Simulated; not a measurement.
Problem. Each is relaxed and computed with PBEsol in a plane-wave PAW code. Which is the only one with a gap?
A) W2C, P-3m1 (C on 1a, W on 2d)
B) SrSi2, I4_1/amd (Sr on 4a, Si on 8e)
C) SrGeAu3, P4/nmm (Au on 4e, Au on 2c, Ge on 2c, Sr on 2a)
D) Ba2SrWO6, C2/m (Pearson symbol mS20)

Solution. D, Ba2SrWO6, C2/m (Pearson symbol mS20). Ba2SrWO6: gap 2.84 eV (indirect); W2C: metal; SrGeAu3: metal; SrSi2: metal. The W2C cell was built from the CdI2 prototype, not taken from a measured structure. Standing as an ambient phase not checked: W2C, P-3m1 (C on 1a, W on 2d); Ba2SrWO6, C2/m (Pearson symbol mS20); SrGeAu3, P4/nmm (Au on 4e, Au on 2c, Ge on 2c, Sr on 2a); SrSi2, I4_1/amd (Sr on 4a, Si on 8e). All cells were relaxed under the symmetry of their starts (and spin orders); stability against distortions was not tested throughout. Rows with no word on spin ran without spin polarisation. Spin–orbit coupling is left out wherever it is not named.

Potentials: the later of the program's two PAW sets.
